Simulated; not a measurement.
## Is this Fe₃Co₂ stable against decomposition?

The calculation used an electronic-structure code, DFT PBE, scalar-relativistic, plane waves, PAW. Settings: cutoff 420 eV, Γ-centred meshes spaced at most about 0.3 Å⁻¹, and about 0.25 Å⁻¹ or finer for metals (2π included), Gaussian smearing. Spin is collinear.

The zero of energy is the elements' standard structures at the same level; no fitted shifts are applied.

All energies are static (0 K, no zero-point motion). The magnetic state reached may not be the lowest.

The competitors are the elements and 8 reference phases of this chemical system (from databases or known types: Fe13Co3, Fe15Co, Fe3Co, Fe5Co3, Fe7Co, Fe9Co7, FeCo, FeCo3), relaxed at the same level; other known phases may be missing.

The candidate was reached from: Fe and Co ordered on hcp sites.

```
CELL_PARAMETERS angstrom
2.47703 0.00000 0.00000
-1.23851 2.14517 0.00000
0.00000 0.00000 19.96530
ATOMIC_POSITIONS crystal
Fe 0.33333 0.66667 0.95067
Fe 0.66667 0.33333 0.64798
Fe 0.66667 0.33333 0.44969
Co 0.33333 0.66667 0.74743
Co 0.66667 0.33333 0.84972
Fe 0.33333 0.66667 0.35202
Fe 0.33333 0.66667 0.55031
Fe 0.66667 0.33333 0.04933
Co 0.33333 0.66667 0.15029
Co 0.66667 0.33333 0.25256
```

Q: Is it stable, and against what?

A: Not stable. Its formation energy is 0.077 eV/atom. The lowest competing mixture at this composition is this:

```csv
phase,space group,source,share of atoms,ΔE_f (eV/atom)
Fe5Co3,Im-3m (No. 229),Materials Project,0.6000,-0.067
Fe9Co7,Pm-3m (No. 221),Materials Project,0.4000,-0.067
```

The mixture lies at -0.067 eV/atom, and the candidate lies 144 meV/atom above it. The candidate matches no cell in the subsets of the Crystallography Open Database and the Materials Project at hand. It is metastable at best. Whether it is a true minimum wasn't tested by phonons. 
